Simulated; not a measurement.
MgO (rock salt, space group No. 225) at seven volumes, DFT-HSE06 with PAW potentials, scaled uniformly. One row is withheld.

| V (Å³/atom) | P (GPa) | gap on the k-mesh (eV) |
|---|---|---|
| 8.438 | 19.05 | 7.63 |
| 8.717 | 11.68 | 7.25 |
| 8.995 | 5.37 | 6.89 |
| 9.273 | -0.05 | 6.56 |
| 9.551 | -4.69 | 6.25 |
| 9.829 | -8.67 | 5.96 |
| 10.108 | ? | ? |

Fit the shown pressures and predict the withheld one.

P = (3/2)B₀(x^(7/2) − x^(5/2))[1 + (3/4)(B′ − 4)(x − 1)] with x = (V₀/V)^(2/3). Least squares on the six rows gives V₀ = 9.271 Å³/atom, B₀ = 167 GPa, B′ = 4.07. At V = 10.108, x = 0.9440 and P = -12.11 GPa. The run itself gave -12.11 GPa.

Do the same for the gap.

A parabola in y = ln(V/V₀) gives E_g = 6.56 + (-10.7)y + (7)y² eV; at y = 0.0864 that is 5.69 eV. The run gave 5.68 eV.

Space group Fm-3m (rock salt). Symmetry was held in the HSE06 relaxation.

Potentials: the later of the program's two PAW sets.
